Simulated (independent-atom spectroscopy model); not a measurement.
Simulated for a thin foil from relativistic binary-encounter-Bethe cross sections with tabulated yields, Coster-Kronig feeding and branching; no absorption or detector response. Only a fixed set of main lines is modelled (Kα, Kβ; from Sc Lℓ, Lη, Lα, Lβ1-4,6,15, Lγ1-3; from Gd Mα and Mβ, which are rough), and Siegbahn partners within 80 eV are merged at their weighted mean. Lines under 0.5 % are left out. Conditions: 200 keV beam, spectrum up to 20 keV.

Question: Every element of the compound shows at least one peak. Which elements are present, and in what ratio?

| energy (keV) | relative intensity |
| --- | --- |
| 0.525 | 100.0 |
| 2.307 | 48.4 |
| 2.464 | 3.0 |
| 3.485 | 0.90 |
| 3.936 | 23.8 |
| 4.221 | 10.7 |
| 4.292 | 4.4 |
| 4.508 | 3.3 |
| 4.803 | 1.5 |
| 5.065 | 0.95 |

In this model the signal per atom, relative to the largest, is 0.551 for the peak at 0.525, 1.00 for the peak at 2.307, 0.985 for the peak at 3.936.

Answer: S₄I₂O₁₅. Assignments: 0.525 O Kα1,2, 2.307 S Kα1,2, 2.464 S Kβ1,3, 3.485 I Lℓ, 3.936 I Lα1,2, 4.221 I Lβ1, 4.292 I Lβ3,4, 4.508 I Lβ2,15, 4.803 I Lγ1, 5.065 I Lγ2,3. Intensity over signal per atom gives O 100.0/0.551 ≈ 180, S 48.4/1.00 ≈ 48, I 23.8/0.985 ≈ 24, in the ratio 15 : 4 : 2.
